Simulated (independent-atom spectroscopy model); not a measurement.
k-ratios are calculated against notional pure-element standards by Monte Carlo with 8000 tracks; absorption is included, secondary fluorescence is not, and H to Be give no line.

Task: At 10 keV and take-off angle 52.5° a compound of density 17.279 g/cm³ gives the k-ratios Ta Mα 0.740, Au Mα 0.222. It holds only these elements. What is its simplest formula?

Result: The composition follows by iterating the matrix correction: Ta₃Au, with mass fractions Ta 73.4 %, Au 26.6 %. The matrix corrections, mass fraction over k-ratio, are Ta 0.99, Au 1.20; the escaping fractions of the generated X-rays are Ta 0.86, Au 0.75.

Run: 1.3 s of CPU time on 1 thread of Intel(R) Xeon(R) Processor @ 2.60GHz (shared host), peak memory 0.87 GiB. The time includes the standards where they had not yet been cached.
